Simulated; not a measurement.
Al3GaAs4 (P-4m2), relaxed with PBE (plane waves, PAW): a = b = 4.056 Å, c = 11.452 Å, α = β = γ = 90.00°.

| Item | Result |
|---|---|
| gap (eV) | 1.27 |
| ΔH_f (eV/atom) | -0.45 |
| B₀ by P(V) fit (GPa) | 65.5 |
| electron conductivity mass (mₑ) | 0.089 |

### Question
The same phase is relaxed and computed with PBEsol in the same code. What are the cell and these values now?

### Answer
a = b = 4.012 Å, c = 11.330 Å, α = β = γ = 90.00°.

gap (eV): 1.33
ΔH_f (eV/atom): -0.40
B₀ by P(V) fit (GPa): 71.4
electron conductivity mass (mₑ): 0.25

Typed or built starts, not in the databases checked: Al3GaAs4, P-4m2 (Pearson symbol tP8). All cells were relaxed under the symmetry of their starts (and spin orders); stability against distortions was not tested throughout. Scalar-relativistic: spin–orbit coupling is off unless named, which matters more the heavier the elements.

Potentials: the earlier of the program's two PAW sets. The files were generated under PBE; for other functionals the program regenerates the frozen cores, and for LDA and PBEsol the local potential too.

The program is a plane-wave DFT code.

Formation energies count from the lowest solids of the elements computed at the same level, not from gases.
